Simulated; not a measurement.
Input file for the program:

Input:
```yaml
crystal:
  lattice:
    - [3.3217501524, 0.0, 0.0]
    - [0.0, 3.3217501524, 0.0]
    - [0.0, 0.0, 3.3217501524]
  atoms:
    - { symbol: Mo, position: [0.0, 0.0, 0.0] }
    - { symbol: Te, position: [0.5, 0.5, 0.5] }
kpoints:
  mp_grid: { grid: [18, 18, 18] }
hamiltonian:
  xc: r2scan
  pseudopotentials: { paw: { folder: ./paw }, kind: paw }
scf:
  occupations: { method: fermi_dirac, width: 0.1 }
elastic: { mode: relaxed_ion, stencil: two_point, amplitude: 0.005, f_tol: 0.0005 }
```

Output (shortened):

```
Pseudopotential: Mo, paw, valence charge 14
Pseudopotential: Te, paw, valence charge 16
Functional definition: r2SCAN
Crystal: 2 atoms, lattice volume = 36.652 Å³
Basis set: ecut = 500 eV, 925 PW (Γ), exchange–correlation on 100×100×100 points (64 copies of the dense FFT grid, shifted against one another)
Bands: 19, of which v1, the nominal top of the filled ones, is band 15 counted from 1 (14 counted from 0)
Symmetry: 48 space group operations
Space group: Pm-3m (ITA 221), of the structure as read, at distance tolerance 3.3e-5 Å
k-points: 220 of 5832
SCF 1 converged in 11 iterations: F = -11961.735904 eV  dr2 = 4.44e-14
Crystal: 2 atoms, lattice volume = 36.652 Å³
SCF 2 converged in 2 iterations: F = -11961.735904 eV  dr2 = 4.14e-14
Crystal: 2 atoms, lattice volume = 36.469 Å³
Symmetry: 16 space group operations
k-points: 550 of 5832
SCF 3 converged in 9 iterations: F = -11961.734926 eV  dr2 = 9.49e-14
Crystal: 2 atoms, lattice volume = 36.836 Å³
Basis set: ecut = 500 eV, 933 PW (Γ), exchange–correlation on 100×100×100 points (64 copies of the dense FFT grid, shifted against one another)
SCF 4 converged in 8 iterations: F = -11961.735007 eV  dr2 = 2.30e-15
Crystal: 2 atoms, lattice volume = 36.652 Å³
Symmetry: 8 space group operations
k-points: 910 of 5832
SCF 5 converged in 10 iterations: F = -11961.735625 eV  dr2 = 2.47e-15
Crystal: 2 atoms, lattice volume = 36.652 Å³
SCF 6 converged in 7 iterations: F = -11961.735625 eV  dr2 = 5.44e-15
SCF converged after 2 iterations
Free energy (F): -11961.735904 eV
Harris-Foulkes:  -11961.735904 eV  (|F-HF|=7.28e-12)
Internal energy: -11961.682829 eV  (E = F + TS)
E sigma→0 (E₀):  -11961.709366 eV
Entropy (-TS):   -0.053075 eV (-26.537 meV/atom)
Fermi energy:    18.932468 eV
--- Per-component energies (eV) ---
  E_band       = -225.312655
  E_kinetic    = 596.271030
  E_local      = -1877.978618  (includes V_loc(G=0)·N_el)
  E_nonlocal   = 217.099073
  E_hartree    = 871.747667
  E_xc         = -284.384001
  E_vxc        = -354.720811  (∫ρ·V_xc dr)
  E_paw        = -7926.096032  (= ΣΔE_a)
  E_vpaw       = -572.326200  (= ΣTr[D̂ρ^β])
  E_aug_tail   = 0.000047  (compensation charges beyond the density's cutoff)
  E_vtau       = 22.847493  (kinetic-family band-sum trace: ∫τ·v_τ [+ j·A + Jᵃ·Aᵃ] dr)
  E_ewald      = -3558.405668
  E_core_change = 0.063673  (= ΣΔE_core)
  E_smearing   = -0.053075  (= −TS)
  E_closure    = 0.000000  (closes the sum)
  Σ components = -11961.735904   (vs F -11961.735904, Δ=0.00e0)
--- Forces (eV/Å), atoms counted from 1 ---
  atom   1  Mo     0.00000000     0.00000000     0.00000000
  atom   2  Te     0.00000000     0.00000000     0.00000000
  max |Σ_I F_I| component: 0.0 eV/Å
--- Stress (GPa, compression-positive) ---
        0.025526       0.000000       0.000000
        0.000000       0.025526       0.000000
        0.000000       0.000000       0.025526
  P = ⅓ Tr σ = 0.0255 GPa (0.255 kbar)
--- Band table (eV; the first three rows and the last of 220) ---
  k-point 0: bands = ["-43.9958", "-19.9461", "-19.9461", "-19.9050", "-19.9050", "-19.9050", "-17.3160", "-17.3160", "-17.3160", "3.3584", "15.6247", "15.6247", "17.8019", "17.8019", "17.8019", "19.3205", "19.3205", "19.3205", "23.8303"]
  k-point 1: bands = ["-43.9954", "-19.9460", "-19.9448", "-19.9058", "-19.9058", "-19.9050", "-17.3217", "-17.3149", "-17.3149", "3.4017", "15.4667", "15.6431", "17.6382", "17.6382", "17.7733", "19.3241", "19.5205", "19.5205", "24.0433"]
  k-point 2: bands = ["-43.9943", "-19.9459", "-19.9411", "-19.9082", "-19.9082", "-19.9049", "-17.3380", "-17.3116", "-17.3116", "3.5302", "14.9788", "15.6971", "17.2913", "17.2913", "17.8022", "19.3344", "19.9776", "19.9776", "24.5364"]
  k-point 219: bands = ["-43.9602", "-19.9583", "-19.9583", "-19.9583", "-19.8762", "-19.8762", "-17.4110", "-17.4110", "-17.4110", "8.5565", "11.7317", "11.7317", "11.7317", "20.8695", "20.8695", "20.9926", "20.9926", "20.9926", "23.5685"]
--- Elastic constants: 2 strain directions × 2 members + reference (group order 48) ---
  dense FFT box of the reference and of every strained cell: 25×25×25
  strains applied: 11, 23; error gains: componentwise 1.00 (the most a stress slope's error grows in a printed constant), spectral 1.73 (1 for all six strains …
  C = ∂σ_k/∂η_j (tension-positive GPa; Voigt order 11 22 33 23 13 12):
       328.396     80.383     80.383      0.000      0.000      0.000
        80.383    328.396     80.383      0.000      0.000      0.000
        80.383     80.383    328.396      0.000      0.000      0.000
         0.000      0.000      0.000     98.014      0.000      0.000
         0.000      0.000      0.000      0.000     98.014      0.000
         0.000      0.000      0.000      0.000      0.000     98.014
  reference stress σ⁰ (GPa):     -0.026     -0.026     -0.026      0.000      0.000      0.000
  moduli (Voigt/Reuss/Hill, GPa): K = 163.05/163.05/163.05   G = 108.41/106.98/107.70   E = 264.79   ν = 0.229
  mechanically stable: yes (min eigenvalue of sym C = 98.01 GPa)
  strain η (Voigt 11):  stress-route row diagonal C_11 = 328.40 GPa, energy-path curvature d²(F+E_count+ΔE)/dδ²/Ω₀ = 328.38 GPa
         δ    σ_11 (GPa)             F (eV)   n_scf  n_hpsi   n_pw
    -5.000e-3      -1.6971      -11961.7349261       9  229902    944   relax 0 steps, max|allowed force component| 0.0 eV/Å
     5.000e-3       1.5868      -11961.7350068       8  193019    952   relax 0 steps, max|allowed force component| 0.0 eV/Å
  strain η (Voigt 23):  stress-route row diagonal C_44 = 98.01 GPa, energy-path curvature d²(F+E_count+ΔE)/dδ²/Ω₀ = 98.04 GPa
         δ    σ_23 (GPa)             F (eV)   n_scf  n_hpsi   n_pw
    -5.000e-3      -0.4901      -11961.7356246      10  405935    952   relax 0 steps, max|allowed force component| 0.0 eV/Å
     5.000e-3       0.4901      -11961.7356246       7  295331    952   relax 0 steps, max|allowed force component| 0.0 eV/Å
```

Cost: about 9 core-minutes (a rough figure) on shared cores.

The start of the workflow was typed in or built on a structure type; neither database checked (COD, Materials Project) lists it. Whether it is the stable phase at ambient conditions was not checked. Symmetry was held in the r²SCAN relaxation; its stability against distortions is not shown here. The run is not spin-polarised. Its formation energy is positive at this level, so the cell may be metastable or incomplete. As this level gives no gap, shear constants depend on the k-mesh and smearing (Fermi–Dirac, 0.1 eV here). Spin–orbit coupling is left out wherever it is not named.

Potentials: the earlier of the program's two PAW sets. The files were generated under PBE; for other functionals the program regenerates the frozen cores, and for LDA and PBEsol the local potential too.

The program is a plane-wave DFT code.
